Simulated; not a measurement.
Input and command of a plane-wave DFT calculation:

```yaml
crystal:
  lattice:
    - [4.2556188543, 0.0, 0.0]
    - [0.0, 4.2556188543, 0.0]
    - [0.0, 0.0, 4.3945778373]
  atoms:
    - { symbol: Zr, position: [0.5, 0.5, 0.0] }
    - { symbol: Zr, position: [0.0, 0.5, 0.5] }
    - { symbol: Zr, position: [0.5, 0.0, 0.5] }
    - { symbol: Ag, position: [0.0, 0.0, 0.0] }
basis:
  ecutwfc: 420
kpoints:
  mp_grid: { grid: [12, 12, 12] }
hamiltonian:
  xc: pbesol
scf:
  occupations: { method: gaussian, width: 0.1 }
output:
  forces: true
  stress: true
  eigenvalues: true
relax:
  adjacent_minimum: "off"
  f_tol: 0.008
  max_steps: 40
  cell: { stress_tol: 0.015, fix: [a, b, gamma] }
```

```bash
dft run input.yaml --threads 1 --pin off --max-ram 2560MiB --backend cpu --events-out ev --progress --plain --runs-dir out
```

Processor: Arm Neoverse V2, 1 thread, on a host shared with other jobs.

**Question.** How long does it run, and how much memory does it take?

**Answer.** About 110 s on 1 thread of Arm Neoverse V2, on a shared host, peak memory 0.65 GiB. It solves 33 bands at 196 k points (the mesh reduced by symmetry) with about 1583 plane waves (on the last cell), in 29 SCF iterations over 5 ionic steps.
